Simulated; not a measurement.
SnC:
```cif
data_C4Sn4
_chemical_formula_sum 'Sn4 C4'
_space_group_name_H-M_alt 'F-43m'
_space_group_IT_number 216
_space_group_name_Hall 'F -4 2 3'
_cell_length_a 5.03376
_cell_length_b 5.03376
_cell_length_c 5.03376
_cell_angle_alpha 90.000
_cell_angle_beta 90.000
_cell_angle_gamma 90.000
loop_
_atom_site_label
_atom_site_type_symbol
_atom_site_symmetry_multiplicity
_atom_site_Wyckoff_symbol
_atom_site_fract_x
_atom_site_fract_y
_atom_site_fract_z
_atom_site_occupancy
Sn1 Sn 4 a 0.00000 0.00000 0.00000 1
C1 C 4 d 0.75000 0.75000 0.75000 1
```
(The calculation used a cell of 2 atoms; values per cell refer to that cell.)

Relaxed with PBEsol. Independent-particle spectrum: no excitons, no local fields, no scissors shift; 0.1 eV broadening; ε₁ of the summed bands alone.

**Question.** Tabulate the dielectric function from PBEsol (plane waves, PAW).

**Answer.** 

```tsv
E (eV)	ε₁ xx	ε₂ xx
0.0	10.46	0.00
0.3	10.56	0.00
0.6	10.97	0.00
0.9	11.64	0.99
1.2	11.28	1.62
1.5	11.20	1.91
1.8	11.26	2.19
2.1	11.50	2.50
2.4	11.87	2.89
2.7	12.46	3.51
3.0	13.35	4.57
3.3	14.10	7.40
3.6	10.81	8.58
3.9	10.51	7.53
4.2	12.57	7.16
4.5	13.97	12.52
4.8	11.79	14.80
5.1	9.62	21.31
5.4	-2.28	17.78
5.7	-2.32	12.03
6.0	-0.72	9.87
6.3	0.92	10.63
6.6	-1.84	12.51
6.9	-3.08	9.48
7.2	-2.50	8.54
7.5	-3.46	8.49
7.8	-4.18	7.80
8.1	-4.59	6.41
8.4	-4.50	5.35
8.7	-4.45	4.43
9.0	-4.03	3.64
9.3	-3.70	3.09
9.6	-3.37	2.63
9.9	-3.11	2.29
10.2	-2.77	1.92
10.5	-2.38	1.70
10.8	-2.13	1.62
11.1	-2.00	1.65
11.4	-2.00	1.32
11.7	-1.72	1.16
12.0	-1.56	1.11
```

**Question.** From ε at 1.3 eV (xx: 11.19 + 1.74i), find n, k, the normal reflectivity and the absorption coefficient.

**Answer.** n = 3.36, k = 0.259, R = 30 %, α = 2kE/ħc = 34000 cm⁻¹.

With all bands, ε∞ without local fields is 10.6. DFPT, with local fields, gives 10.3.

The start of the workflow was typed in or built on a structure type; neither database checked (COD, Materials Project) lists it. Whether it is the stable phase at ambient conditions was not checked. The cell was relaxed with PBEsol under the symmetry of its start; of distortions, only those at the zone centre were tested. Its formation energy is positive at this level, so the cell may be metastable or incomplete. Scalar-relativistic: spin–orbit coupling is off unless named, which matters more the heavier the elements.

Potentials: the earlier of the program's two PAW sets. The files were generated under PBE; for other functionals the program regenerates the frozen cores, and for LDA and PBEsol the local potential too.
